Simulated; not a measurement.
## Is this W2Cl3 stable against decomposition?

Computed with DFT PBE, scalar-relativistic, plane waves, PAW. All cells share a 420 eV cutoff and Γ-centred k meshes spaced about 0.3 Å⁻¹ or finer (0.25 for metals, 2π included). No spin polarisation.

The zero of energy is the elements' standard structures at the same level (Cl₂ as a molecule); no fitted shifts are applied.

All energies are static (0 K, no zero-point motion). Weakly bound directions are ill-defined at this level, which has no dispersion term (W2Cl3 P-3m1, WCl2 Cmce). Spin–orbit coupling, which can matter for W, is left out. In W2Cl3 P-3m1 an odd number of electrons in the primitive cell allows no gap without spin; a larger cell or a magnetic state could open one. A magnetic state wasn't ruled out in cells without spin, among them W2Cl3 P-3m1.

The competitors are the elements and 4 reference phases of this chemical system (from databases or known types: WCl2, WCl4, WCl5, WCl6), relaxed at the same level; other known phases may be missing.

The candidate was reached from: a cell proposed by chemical analogy.

```
W Cl
1.0
     3.14068    0.00000    0.00000
    -1.57034    2.71991    0.00000
     0.00000    0.00000   11.73420
W Cl
2 3
Direct
  0.33333 0.66667 0.58159
  0.66667 0.33333 0.41841
  0.66667 0.33333 0.73226
  0.33333 0.66667 0.26774
  0.00000 0.00000 0.00000
```

The lowest competing mixture at this composition:

```tsv
phase	space group	source	share of atoms	ΔE_f (eV/atom)
W	-	element	0.1000	0.000
WCl2	Cmce (No. 64)	Materials Project	0.9000	-0.778
```

Problem. What are the hull's energy here, the candidate's formation energy and its margin?

Solution. The hull lies at -0.700 eV/atom, the weighted sum of the last column. The candidate has -0.135 eV/atom, which is 0.56 eV/atom above it (0.57 eV/atom from unrounded values). The candidate matches no cell in the subsets of the Crystallography Open Database and the Materials Project at hand. A phase this far over the hull is unlikely to be made.
